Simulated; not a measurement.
# How the vibrations of Al3Cu change with volume

Level of theory: DFT LDA, scalar-relativistic, plane waves, PAW. Plane waves to 420 eV; Γ-centred k mesh 16×16×6; Fermi-Dirac smearing of 0.15 eV. No spin polarisation. Phonons by linear response, acoustic sum rule imposed.

Equilibrium structure at this level:
```
Al Cu
1.0
     2.76108    0.00000    0.00000
     0.00000    2.76108    0.00000
     0.00000    0.00000    7.49811
Al Cu
3 1
Direct
  0.00000 0.00000 0.50000
  0.50000 0.50000 0.22007
  0.50000 0.50000 0.77993
  0.00000 0.00000 0.00000
```

In a metal, frequencies depend on the k mesh and the smearing, soft modes most.

Cells at 0.98 and 1.02 times the equilibrium volume were relaxed in shape and atoms as far as symmetry leaves them free; γ = −d ln ν / d ln V, modes matched by rank.

(1) Give the optical frequencies at Γ (cm⁻¹) at the three volumes and the mode Grüneisen parameters.

(2) What pressures hold the two strained cells, and what bulk modulus follows?

Answers

(1)
```
0.98 V    V  1.02 V     γ  degeneracy
   103   94      84  5.12           2
   177  170     164  1.94           2
   208  200     193  1.87           1
   217  208     200  1.98           2
   267  258     250  1.61           1
   309  296     284  2.15           1
```

(2) 2.19 GPa at 0.98 V and -1.95 GPa at 1.02 V, so B = −dP/d ln V ≈ 103 GPa.

Wall-clock times, where recorded: LDA cell relaxation (4 atoms), 31 s; LDA fixed-volume relaxation (2 runs, 4 atoms), 61 to 76 s each; LDA phonon run (3 runs), 2.4 to 4.1 min each. They ran on one thread of various AMD EPYC and Intel Xeon processors. This isn't a like-for-like benchmark. The hosts were shared, so the times are rough. The program was a development build.
